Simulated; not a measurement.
PbS (rock salt)

```
PbS
1.0
    0.00000     2.95152     2.95152
    2.95152     0.00000     2.95152
    2.95152     2.95152     0.00000
Pb S
1 1
Direct
  0.00000   0.00000   0.00000
  0.50000   0.50000   0.50000
```

This relaxed cell (volume V₀) is scaled evenly in all directions, its shape held. Symmetry pins the atoms to their sites.

All values below come from PBEsol (plane waves to 420 eV, PAW, scalar-relativistic). k mesh 14×14×14 (Γ-centred), Fermi-Dirac smearing 0.05 eV. E stands for the smeared free energy. Compression counts positive. PbS was relaxed with its symmetry unable to fall. Spin-orbit coupling is left out, though Pb is heavy. The relaxation of PbS began in Pnma and ended in this group. The zero of ΔE is the relaxed starting cell.

```tsv
V (Å³/atom)	ΔE (meV/atom)
23.141	57.7
23.655	withheld
24.169	19.2
24.684	8.2
25.198	2.0
25.712	0.0
26.226	1.9
26.741	7.2
27.255	15.6
27.769	26.9
28.283	40.7
```

### Question
Fit a third-order Birch-Murnaghan form (E₀, V₀, B₀, B₀′ free) to the given rows and predict ΔE at V = 23.655.

### Answer
Least squares on the 10 given rows: ΔE = E₀ + (9V₀B₀/16)·y²·[2 + (B₀′ − 4)y], y = (V₀/V)^(2/3) − 1, with V₀ = 25.710 Å³/atom, B₀ = 59.87 GPa (160.2 GPa = 1 eV/Å³; the term in eV is multiplied by 1000), B₀′ = 4.27, E₀ = 0.00 meV/atom; root-mean-square residual 0.03 meV/atom. At 23.655 the fit gives 35.5 meV/atom; the calculation gives 35.5 meV/atom, the same to the digits shown. For the pressure the fit gives 5.96 GPa against the computed 5.95 GPa.

(A scan under strain: stresses follow from slopes of the energy per volume, elastic moduli from its curvatures.)
